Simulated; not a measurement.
Input file for the program:

Input:
```yaml
crystal:
  lattice:
    - [9.146180395, 0.0, 0.0]
    - [0.0, 3.7640106108, 0.0]
    - [0.0, 0.0, 14.4478336746]
  atoms:
    - { symbol: Sn, position: [0.3413537368, 0.75, 0.5513803149] }
    - { symbol: Sn, position: [0.6586462632, 0.25, 0.4486196851] }
    - { symbol: Sn, position: [0.1586462632, 0.25, 0.0513803149] }
    - { symbol: Sn, position: [0.8413537368, 0.75, 0.9486196851] }
    - { symbol: Sn, position: [0.9673746455, 0.75, 0.3347476344] }
    - { symbol: Sn, position: [0.0326253545, 0.25, 0.6652523656] }
    - { symbol: Sn, position: [0.5326253545, 0.25, 0.8347476344] }
    - { symbol: Sn, position: [0.4673746455, 0.75, 0.1652523656] }
    - { symbol: S, position: [0.4786108613, 0.75, 0.3958839136] }
    - { symbol: S, position: [0.5213891387, 0.25, 0.6041160864] }
    - { symbol: S, position: [0.0213891387, 0.25, 0.8958839136] }
    - { symbol: S, position: [0.9786108613, 0.75, 0.1041160864] }
    - { symbol: S, position: [0.8316130607, 0.75, 0.5014591265] }
    - { symbol: S, position: [0.1683869393, 0.25, 0.4985408735] }
    - { symbol: S, position: [0.6683869393, 0.25, 0.0014591265] }
    - { symbol: S, position: [0.3316130607, 0.75, 0.9985408735] }
    - { symbol: S, position: [0.2214769674, 0.75, 0.7084412868] }
    - { symbol: S, position: [0.7785230326, 0.25, 0.2915587132] }
    - { symbol: S, position: [0.2785230326, 0.25, 0.2084412868] }
    - { symbol: S, position: [0.7214769674, 0.75, 0.7915587132] }
kpoints:
  mp_grid: { grid: [3, 7, 2] }
hamiltonian:
  xc: r2scan
  pseudopotentials: { kind: paw }
scf:
  occupations: { method: gaussian, width: 0.01 }
relax:
  f_tol: 0.01
  max_steps: 60
  cell: { stress_tol: 0.008 }
output: { eigenvalues: true }
```

Output (shortened):

```
Pseudopotential: Sn, paw, valence charge 14
Pseudopotential: S, paw, valence charge 6
Functional definition: r2SCAN
Crystal: 20 atoms, lattice volume = 497.386 Å³
Basis set: ecut = 500 eV, 12581 PW (Γ), exchange–correlation on 288×120×432 points (64 copies of the dense FFT grid, shifted against one another)
Bands: 112, of which v1, the nominal top of the filled ones, is band 92 counted from 1 (91 counted from 0)
Symmetry: 8 space group operations
Space group: Pnma (ITA 62), of the structure as read, at distance tolerance 7.9e-5 Å
k-points: 16 of 42
SCF 1 converged in 8 iterations: F = -59188.738387 eV  dr2 = 4.15e-8
relax step   1: F+E_penalty+E_count = -59188.73838722 eV  Δ(F+E_penalty+E_count) = +0.000e0 eV  max|allowed force component| = 6.272e-3 eV/Å  Δτ_max = 0.0000 Å  P = -0.009 GPa  Ω = 497.386 Å³  (8 SCF iters, dr2 threshold 1.00e-7 eV, accepted)
Crystal: 20 atoms, lattice volume = 497.385 Å³
Basis set: ecut = 500 eV, 12569 PW (Γ), exchange–correlation on 288×120×432 points (64 copies of the dense FFT grid, shifted against one another)
SCF 2 converged in 7 iterations: F = -59188.738720 eV  dr2 = 1.31e-9
relax step   2: F+E_penalty+E_count = -59188.73872025 eV  Δ(F+E_penalty+E_count) = -3.330e-4 eV  max|allowed force component| = 1.109e-2 eV/Å  Δτ_max = 0.0081 Å  P = +0.008 GPa  Ω = 497.385 Å³  energy of the carried Pulay correction = -3.101e-7 eV  (7 SCF …
Crystal: 20 atoms, lattice volume = 498.292 Å³
Basis set: ecut = 500 eV, 12625 PW (Γ), exchange–correlation on 288×120×432 points (64 copies of the dense FFT grid, shifted against one another)
SCF 3 converged in 7 iterations: F = -59188.738720 eV  dr2 = 4.38e-9
relax step   3: F+E_penalty+E_count = -59188.73871951 eV  Δ(F+E_penalty+E_count) = +7.395e-7 eV  max|allowed force component| = 8.076e-3 eV/Å  Δτ_max = 0.0147 Å  P = +0.001 GPa  Ω = 498.292 Å³  energy of the carried Pulay correction = -7.591e-5 eV  (7 SCF …
Crystal: 20 atoms, lattice volume = 497.833 Å³
Basis set: ecut = 500 eV, 12593 PW (Γ), exchange–correlation on 288×120×432 points (64 copies of the dense FFT grid, shifted against one another)
SCF 4 converged in 7 iterations: F = -59188.738881 eV  dr2 = 9.09e-10
relax step   4: F+E_penalty+E_count = -59188.73888112 eV  Δ(F+E_penalty+E_count) = -1.616e-4 eV  max|allowed force component| = 4.580e-3 eV/Å  Δτ_max = 0.0051 Å  P = -0.003 GPa  Ω = 497.833 Å³  energy of the carried Pulay correction = -3.690e-5 eV  (7 SCF …
Crystal: 20 atoms, lattice volume = 497.739 Å³
SCF 5 converged in 7 iterations: F = -59188.738905 eV  dr2 = 2.16e-11
relax step   5: F+E_penalty+E_count = -59188.73890534 eV  Δ(F+E_penalty+E_count) = -2.422e-5 eV  max|allowed force component| = 1.632e-3 eV/Å  Δτ_max = 0.0008 Å  P = +0.000 GPa  Ω = 497.739 Å³  energy of the carried Pulay correction = -2.877e-5 eV  (7 SCF …
Crystal: 20 atoms, lattice volume = 497.739 Å³
SCF 6 converged in 6 iterations: F = -59188.738934 eV  dr2 = 1.07e-12
relax step   6: F+E_penalty+E_count = -59188.73893364 eV  Δ(F+E_penalty+E_count) = -2.830e-5 eV  max|allowed force component| = 1.635e-3 eV/Å  Δτ_max = 0.0000 Å  P = +0.000 GPa  Ω = 497.739 Å³  stress off target by 3.28e-3 GPa  SCF on the basis re-selected at …
SCF converged after 6 iterations
Stability not checked: this state was not tested for a lower state beside it, because too few of the mixer's solves of this state at the end of the SCF gave a …
Free energy (F): -59188.738934 eV
Harris-Foulkes:  -59188.738934 eV  (|F-HF|=1.46e-11)
Internal energy: -59188.738934 eV  (E = F + TS)
E sigma→0 (E₀):  -59188.738934 eV
Fermi energy:    7.060887 eV
--- Per-component energies (eV) ---
  E_band       = -1141.863319
  E_kinetic    = 2762.703371
  E_local      = -11386.040085  (includes V_loc(G=0)·N_el)
  E_nonlocal   = 84.433142
  E_hartree    = 6121.128511
  E_xc         = -4090.158206
  E_vxc        = -1956.752340  (∫ρ·V_xc dr)
  E_paw        = -40602.619851  (= ΣΔE_a)
  E_vpaw       = -2992.945629  (= ΣTr[D̂ρ^β])
  E_aug_tail   = 0.000008  (compensation charges beyond the density's cutoff)
  E_vtau       = 104.481219  (kinetic-family band-sum trace: ∫τ·v_τ [+ j·A + Jᵃ·Aᵃ] dr)
  E_ewald      = -12082.751182
  E_core_change = 4.565358  (= ΣΔE_core)
  E_smearing   =  0.000000  (= −TS)
  E_closure    = 0.000000  (closes the sum)
  Σ components = -59188.738934   (vs F -59188.738934, Δ=0.00e0)
--- Forces (eV/Å), atoms counted from 1 ---
  atom   1  Sn    -0.00122017     0.00000000    -0.00157670
  atom   2  Sn     0.00122017     0.00000000     0.00157670
  atom   3  Sn     0.00122017     0.00000000    -0.00157670
  atom   4  Sn    -0.00122017     0.00000000     0.00157670
  atom   5  Sn     0.00131212     0.00000000    -0.00078681
  atom   6  Sn    -0.00131212     0.00000000     0.00078681
  atom   7  Sn    -0.00131212     0.00000000    -0.00078681
  atom   8  Sn     0.00131212     0.00000000     0.00078681
  atom   9  S      0.00118735     0.00000000     0.00069040
  atom  10  S     -0.00118735     0.00000000    -0.00069040
  atom  11  S     -0.00118735     0.00000000     0.00069040
  atom  12  S      0.00118735     0.00000000    -0.00069040
  atom  13  S     -0.00163491     0.00000000     0.00065089
  atom  14  S      0.00163491     0.00000000    -0.00065089
  atom  15  S      0.00163491     0.00000000     0.00065089
  atom  16  S     -0.00163491     0.00000000    -0.00065089
  atom  17  S      0.00075720     0.00000000    -0.00052885
  atom  18  S     -0.00075720     0.00000000     0.00052885
  atom  19  S     -0.00075720     0.00000000    -0.00052885
  atom  20  S      0.00075720     0.00000000     0.00052885
  max |Σ_I F_I| component: 9.76e-19 eV/Å
--- Stress (GPa, compression-positive) ---
        0.000219       0.000000       0.000000
        0.000000       0.003285       0.000000
        0.000000       0.000000      -0.002957
  P = ⅓ Tr σ = 0.0002 GPa (0.002 kbar)
--- Band table (eV; the first three rows and the last of 16) ---
  k-point 0: bands = ["-16.0108", "-16.0108", "-15.9731", "-15.9731", "-15.9490", "-15.9490", "-15.9369", "-15.9369", "-15.9182", "-15.9182", "-15.9087", "-15.9087", "-15.8915", "-15.8915", "-15.8736", "-15.8735", "-15.8706", "-15.8705", "-15.8596", …
  k-point 1: bands = ["-16.0108", "-16.0108", "-15.9731", "-15.9731", "-15.9490", "-15.9490", "-15.9369", "-15.9369", "-15.9182", "-15.9182", "-15.9087", "-15.9087", "-15.8915", "-15.8915", "-15.8736", "-15.8736", "-15.8706", "-15.8706", "-15.8596", …
  k-point 2: bands = ["-16.0026", "-16.0025", "-15.9714", "-15.9714", "-15.9590", "-15.9590", "-15.9448", "-15.9448", "-15.9116", "-15.9116", "-15.9031", "-15.9031", "-15.8910", "-15.8909", "-15.8787", "-15.8787", "-15.8683", "-15.8683", "-15.8627", …
  k-point 15: bands = ["-16.0126", "-16.0126", "-16.0101", "-16.0101", "-15.9559", "-15.9559", "-15.9475", "-15.9475", "-15.8954", "-15.8954", "-15.8948", "-15.8948", "-15.8725", "-15.8725", "-15.8700", "-15.8700", "-15.8695", "-15.8695", "-15.8672", …
--- Relaxed structure (5 steps of the walk, 5 accepted, 1 SCFs on fresh bases) ---
  F+E_penalty+E_count = -59188.73893364 eV   max|allowed force component| = 1.635e-3 eV/Å   (the final SCF, on the basis selected at the relaxed cell)
  cell:  # Å, volume = 497.7393 Å³
    - [9.178564252213961, 0.0, 0.0]
    - [0.0, 3.7592332039069096, -5.896176054713786e-19]
    - [0.0, -2.263196886593219e-18, 14.42540121284504]
  atoms:
    - { symbol: Sn, position: [0.34147787794833806, 0.75, 0.551270651079035] }
    - { symbol: Sn, position: [0.6585221220516617, 0.24999999999999997, 0.44872934892096494] }
    - { symbol: Sn, position: [0.15852212205166186, 0.24999999999999997, 0.051270651079035064] }
    - { symbol: Sn, position: [0.8414778779483384, 0.75, 0.9487293489209649] }
    - { symbol: Sn, position: [0.96573104666417, 0.75, 0.3341821716993691] }
    - { symbol: Sn, position: [0.03426895333582994, 0.24999999999999997, 0.665817828300631] }
    - { symbol: Sn, position: [0.5342689533358299, 0.24999999999999997, 0.834182171699369] }
    - { symbol: Sn, position: [0.4657310466641702, 0.75, 0.16581782830063088] }
    - { symbol: S, position: [0.4788986265279677, 0.75, 0.3957752203076797] }
    - { symbol: S, position: [0.5211013734720323, 0.24999999999999997, 0.6042247796923202] }
    - { symbol: S, position: [0.02110137347203225, 0.24999999999999997, 0.8957752203076799] }
    - { symbol: S, position: [0.9788986265279674, 0.75, 0.10422477969232023] }
    - { symbol: S, position: [0.8309778939563136, 0.75, 0.5015210856528508] }
    - { symbol: S, position: [0.16902210604368645, 0.24999999999999997, 0.4984789143471492] }
    - { symbol: S, position: [0.6690221060436864, 0.24999999999999997, 0.0015210856528507478] }
    - { symbol: S, position: [0.33097789395631355, 0.75, 0.9984789143471492] }
    - { symbol: S, position: [0.22267562792375123, 0.75, 0.7088650428123745] }
    - { symbol: S, position: [0.7773243720762488, 0.24999999999999997, 0.2911349571876255] }
    - { symbol: S, position: [0.27732437207624877, 0.24999999999999997, 0.20886504281237445] }
    - { symbol: S, position: [0.7226756279237512, 0.75, 0.7911349571876255] }
```

Cost: about 14 core-minutes (a rough figure) on shared cores.

The first step of the workflow began from a Materials Project structure, measured or hypothetical; the Crystallography Open Database files this formula in space group No. 62, but the cells were not matched. Whether it is the stable phase at ambient conditions was not checked. The cell was relaxed with r²SCAN under the symmetry of its start; whether a distortion lowers the energy is not shown. A crystal of weakly bound chains computed without a dispersion correction: the cell and the soft elastic constants depend strongly on that. Spin–orbit coupling is left out wherever it is not named.

Potentials: the later of the program's two PAW sets.

The program is a plane-wave DFT code.
